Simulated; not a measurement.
An input:

Input:
```yaml
crystal:
  lattice:
    - [1.8781910556, 1.0843741116, 3.5147445524]
    - [-1.8781910556, 1.0843741116, 3.5147445524]
    - [0.0, -2.1687482231, 3.5147445524]
  atoms:
    - { symbol: As, position: [0.226, 0.226, 0.226] }
    - { symbol: As, position: [0.774, 0.774, 0.774] }
kpoints:
  mp_grid: { grid: [8, 8, 8] }
basis: { xc_grid: 2 }
hamiltonian:
  xc: pbe
  dispersion: d3bj
  pseudopotentials: { kind: paw }
scf:
  occupations: { method: gaussian, width: 0.05 }
relax:
  f_tol: 0.02
  max_steps: 150
  cell: {}
output: { eigenvalues: true }
```

**Question.** How many symmetry operations and irreducible k-points will the run report?

**Answer.** 12 operations, 65 of 512 k-points.

**Question.** With a cutoff of 420 eV, how many plane waves at Γ?

**Answer.** 845.

It took roughly 27 core-seconds on shared server cores.

Space group R-3m (A7 (α-As type)). The cell was relaxed with PBE+D3(BJ) under the symmetry of its start.

Potentials: the later of the program's two PAW sets.

The program is a plane-wave DFT code.
